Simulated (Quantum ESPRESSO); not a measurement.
```
HgSe
1.0
    4.27525     0.00000     0.00000
   -2.13762     3.70247     0.00000
    0.00000     0.00000     9.78206
Se Hg
3 3
Cartesian
 -1.12562   1.94963   8.15172
  1.01201   1.75285   4.89103
  2.25124   0.00000   1.63034
 -1.45234   2.51553   3.26069
  0.68528   1.18694   0.00000
  2.90469   0.00000   6.52138
```

Cell and atoms were relaxed with PBE+D3(BJ) from Materials Project entry mp-1018722, within its symmetry.

**Question.** What does PBE (pw.x of Quantum ESPRESSO, ONCV potentials, no spin-orbit coupling) give for the electronic structure near the Fermi level?

**Answer.** The PBE gap is indirect, 0.65 eV, from A to Γ; the smallest direct gap is 0.70 eV. Without spin-orbit coupling, band edges of such heavy elements can be off by tenths of an eV.

This is not the ordinary phase of the substance; no match was found in the copy of COD used, and its stability was not checked.
